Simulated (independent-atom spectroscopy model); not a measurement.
Calculated thin-foil intensities (RBEB ionisation, xraylib yields and rates) for an ideal detector. Only a fixed set of main lines is modelled (Kα, Kβ; from Sc Lℓ, Lη, Lα, Lβ1-4,6,15, Lγ1-3; from Gd Mα and Mβ, which are rough), and Siegbahn partners within 80 eV are merged at their weighted mean. Lines under 0.5 % are left out. Conditions: 200 keV beam, spectrum up to 10 keV.

Problem. Every element of the compound shows at least one peak. Which elements are present, and in what ratio?

```tsv
energy (keV)	relative intensity
0.615	3.0
0.628	0.79
0.704	27.7
0.718	7.9
0.792	1.6
2.010	100.0
2.136	4.4
2.996	17.0
3.147	9.9
6.400	37.8
7.058	5.1
```

In this model the signal per atom, relative to the largest, is 0.555 for the peak at 6.400, 0.490 for the peak at 2.010, 1.00 for the peak at 2.996.

Solution. ThFe₄P₁₂. Assignments: 0.615 Fe Lℓ, 0.628 Fe Lη, 0.704 Fe Lα1,2, 0.718 Fe Lβ1, 0.792 Fe Lβ3,4, 2.010 P Kα1,2, 2.136 P Kβ1,3, 2.996 Th Mα1,2, 3.147 Th Mβ, 6.400 Fe Kα1,2, 7.058 Fe Kβ1,3. Intensity over signal per atom gives Fe 37.8/0.555 ≈ 68, P 100.0/0.490 ≈ 200, Th 17.0/1.00 ≈ 17, in the ratio 4 : 12 : 1.
